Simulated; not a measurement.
Relaxed candidate structures of Si₂W:

A. P6/mmm (No. 191), hP3; a = b = 4.297 Å, c = 2.575 Å, α = β = 90.00°, γ = 120.00°; W 1a (0.000, 0.000, 0.000); Si 2d (0.333, 0.667, 0.500)

B. P2₁/m (No. 11), mP6; a = 4.6569 Å, b = 3.3234 Å, c = 6.0978 Å, α = γ = 90.00°, β = 98.46°; W 2e (0.245, 0.750, 0.443); Si 2e (0.343, 0.250, 0.165); Si 2e (0.245, 0.250, 0.774)

C. P6₃/mmc (No. 194), hP12, AFLOW prototype AB2_hP12_194_f_ah (C14, as in MgZn2); a = b = 4.724 Å, c = 8.047 Å, α = β = 90.00°, γ = 120.00°; W 4f (0.667, 0.333, 0.072); Si 2a (0.000, 0.000, 0.000); Si 6h (0.170, 0.341, 0.250)

D. P6₄22 (No. 181), hP9; a = b = 4.579 Å, c = 6.610 Å, α = β = 90.00°, γ = 120.00°; Si 6j (0.164, 0.327, 0.500); W 3d (0.500, 0.000, 0.500)

E. P6₃/mmc (No. 194), hP6; a = b = 2.886 Å, c = 11.912 Å, α = β = 90.00°, γ = 120.00°; W 2c (0.333, 0.667, 0.250); Si 4f (0.667, 0.333, 0.081)

Q: Put the candidates in order of energy per atom, lowest first, for r2SCAN (plane waves to 500 eV, PAW, scalar-relativistic).

A: D (reference), B (+0.36 eV/atom), A (+0.67 eV/atom), E (+0.75 eV/atom), C (+0.78 eV/atom)

Two structures that are not among these, Pnma, oP12 and the MoSi₂ type (I4/mmm, the known phase of WSi₂), have practically the same energy, 0.07 eV/atom below the lowest of them; the calculation doesn't settle which of the two is lower. Probably no minimum, since a slightly shaken restart fell lower: P6₃/mmc, hP6 (by 0.29 eV/atom, to P6₃/mmc). Each run could gain symmetry but not lose that of its start, so entries can be saddle points. All of these are generated cells (placed on structure types, drawn at random, substituted or restacked) that were not matched to a known phase here. Energies are at zero temperature and pressure, without zero-point motion. No spin polarisation in the result. A magnetic state may lie lower. Without spin-orbit coupling the bands of the heavy element are not split, so the gap can be far off. Gaps of cells over 8 atoms come from the SCF mesh and high-symmetry points alone.
